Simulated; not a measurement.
With plane-wave PAW PBE, Ta$_{2}$Se in the tetragonal phase (P4/nmm; Ta on 2c, Ta on 2c, Se on 2c) relaxes to a = 3.390 Å, c = 10.676 Å. Its formation energy from the elements is -0.45 eV/atom, with no fitted shifts.

Electronic character: metallic (no gap).

The workflow started from a Materials Project entry (that database holds measured and hypothetical structures alike); the Crystallography Open Database files this formula in space group No. 129, but the cells were not matched. Whether it is the stable phase at ambient conditions was not checked. The cell was relaxed with PBE under the symmetry of its start; its stability against distortions is not shown here. No spin polarisation was allowed. A crystal of weakly bound layers computed without a dispersion correction: the cell and the soft elastic constants depend strongly on that. The references are the lowest solids computed at this level, not always the standard phases. Scalar-relativistic: spin–orbit coupling is off unless named, which matters more the heavier the elements.

Potentials: the earlier of the program's two PAW sets.
